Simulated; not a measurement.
ScN4Si2 as a free-standing sheet: computed properties

ScN4Si2:
```yaml
crystal:
  lattice:
    - [2.98685, 0.00000, 0.00000]
    - [-1.49342, 2.58668, 0.00000]
    - [0.00000, 0.00000, 40.00000]
  atoms:
    - { symbol: N, position: [0.33333, 0.66667, 0.41171] }
    - { symbol: Si, position: [0.66667, 0.33333, 0.42409] }
    - { symbol: N, position: [0.66667, 0.33333, 0.46801] }
    - { symbol: Sc, position: [0.00000, 0.00000, 0.50000] }
    - { symbol: N, position: [0.33333, 0.66667, 0.53199] }
    - { symbol: Si, position: [0.33333, 0.66667, 0.57591] }
    - { symbol: N, position: [0.66667, 0.33333, 0.58829] }
```
The layer is periodic in x and y and isolated along z.

Method: the unnamed program at the PBE level (PAW). Lattice and atoms are relaxed at this level; other levels are named.

### Structure

```yaml
In-plane lattice: a = 2.987 Å
distance_between_the_outermost_nuclei: 7.06 Å
```

### Electronic structure

```yaml
electronic_character: metallic
work_function: 6.95 eV
```

### Phonons

```yaml
highest_zone_centre_frequency: 891 cm^-1
Dynamical stability at Γ: no clearly imaginary mode
```

Space group P-3m1 (MA2Z4 (octahedral core, outer Z over the far inner Z)-type). The layer was typed in or built on a layer type; whether it exists free-standing was not checked. Symmetry was held in the PBE relaxation. The workflow began spin-polarised and lost its moments. The cell computed holds one formula unit, so magnetic orders that need a larger cell were not within reach. As this level gives no gap, phonon frequencies hold no LO–TO term and depend on the k-mesh and smearing (Fermi–Dirac, 0.1 eV here).

Potentials: the later of the program's two PAW sets.
